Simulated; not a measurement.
Here is the system:

Te3As2:
```
CELL_PARAMETERS angstrom
      4.07816     0.00000     0.00000
     -2.03908     3.53179     0.00000
      0.00000     0.00000    10.47576
ATOMIC_POSITIONS crystal
  As 0.33333 0.66667 0.17816
  As 0.66667 0.33333 0.82184
  Te 0.00000 0.00000 0.00000
  Te 0.33333 0.66667 0.66922
  Te 0.66667 0.33333 0.33078
```

This is the PBE-relaxed structure. x, y and z are the axes in which the lattice vectors are written.

Q: All from DFT-PBE with PAW potentials, unless another level is named. Estimate the band gap.

A: 0.31 eV (indirect).

Q: Next, the smallest direct gap on the standard path?

A: 0.44 eV.

Q: And the formation energy from the elements (no fitted shifts)?

A: -0.001 eV/atom.

Q: Next, the electron effective mass?

A: 0.053, 0.056, 0.15 mₑ (principal values).

Q: Next, the valence-band maximum?

A: off the standard path, at k = (-0.005, 0.156, 0.331).

Space group P-3m1 (La2O3 or Ni2Al3 type). A made-up cell: these elements were put on the sites of a structure type; neither database checked (COD, Materials Project) lists it. COD files the formula under space group No. 12, so this cell is another polymorph or a model. Whether it is the stable phase at ambient conditions was not checked. The PBE relaxation kept the symmetry of its start; whether a distortion lowers the energy is not shown. The references are the lowest solids computed at this level, not always the standard phases. Scalar-relativistic: spin–orbit coupling is off unless named, which matters more the heavier the elements.

Potentials: the later of the program's two PAW sets.
